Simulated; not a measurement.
NaBr (rock salt, Fm-3m) under volume change, plane-wave PAW PBE, scaled uniformly.

```tsv
V (Å³/atom)	E − E(relaxed) (meV/atom)	P (GPa)	gap on the k-mesh (eV)
25.005	16.2	2.28	4.35
25.829	6.8	1.39	4.25
26.654	1.6	0.64	4.15
27.478	0.0	0.01	4.07
28.302	1.4	-0.53	3.99
29.127	5.3	-0.98	3.91
29.951	11.4	-1.36	3.84
```

Problem. What does a third-order Birch–Murnaghan fit give for V₀, B₀ and B′?

Solution. V₀ = 27.49 Å³/atom, B₀ = 19.4 GPa, B′ = 4.6.

Problem. How does the gap respond to pressure near equilibrium?

Solution. dE_g/d ln V ≈ -2.8 eV, so dE_g/dP = −(dE_g/d ln V)/B₀ ≈ 140 meV/GPa (for the gap sampled on this mesh).

The PBE relaxation kept the symmetry of its start; phonons on a q-mesh show no instability. Spin–orbit coupling is left out wherever it is not named.

Potentials: the later of the program's two PAW sets.
